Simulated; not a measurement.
**Stress against strain in ZrB2**

```xyz
3
Lattice="3.1650 0.0000 0.0000 -1.5825 2.7410 0.0000 0.0000 0.0000 3.5200" Properties=species:S:1:pos:R:3 pbc="T T T"
Zr    0.0000    0.0000    0.0000
B     0.0000    1.8273    1.7600
B     1.5825    0.9137    1.7600
```

Atom numbers follow the list: Zr1, B2, B3.

The cell comes from COD entry 1510856, which wasn't checked; take it as a given geometry.

Level of theory: DFT, LDA, all-electron LAPW, scalar-relativistic.

The runs use a Γ-centred 13×13×10 k mesh, Fermi–Dirac smearing of 0.03 eV, basis error target 1 meV/atom, no spin polarisation.

The strain is applied along the Cartesian axes of the cell as listed (the other components stay zero). Fractional coordinates are held (clamped ions).

σ is the change of stress from the unstrained cell, whose pressure is -7.26 GPa (positive in compression); in σ tension is positive, so slopes are stress–strain coefficients at that pressure. In a metal the k mesh adds noise.

Only quantities that a quadratic follows smoothly over the whole series are listed; rougher ones are left out.

```tsv
εxx = εyy	σzz (GPa)	σxx (GPa)
-0.0200	-5.17	-13.12
-0.0100	-2.43	-6.29
0.0000	0.00	0.00
0.0200	4.24	10.99
```

(1) Fit the series and read off the stiffness at zero strain.

(2) One run, at εxx = εyy = 0.0100, is withheld. Predict its row.

## Answers

(1) Least-squares fits y = p0 + p1 x + p2 x² to the rows give σzz (GPa): p1 = 235, p2 = -1200; σxx (GPa): p1 = 603, p2 = -2700. So C13 + C23 = 235 GPa and C11 + C12 = 603 GPa, for these axes.

(2) The fits give 2.25, 5.76; the run gave 2.19, 5.77.

Timing: 5 timed runs behind this (inputs of 3 atoms) took 22 to 33 s of wall time each (median 22 s), on one thread of Arm Neoverse V1 or Arm Neoverse V2. Launch command: `dft run input.yaml --threads 1 --pin off --max-ram 4096MiB --backend cpu --events-out ev --progress --plain --runs-dir out`. The hosts were shared, so the times are rough. The program was a development build.
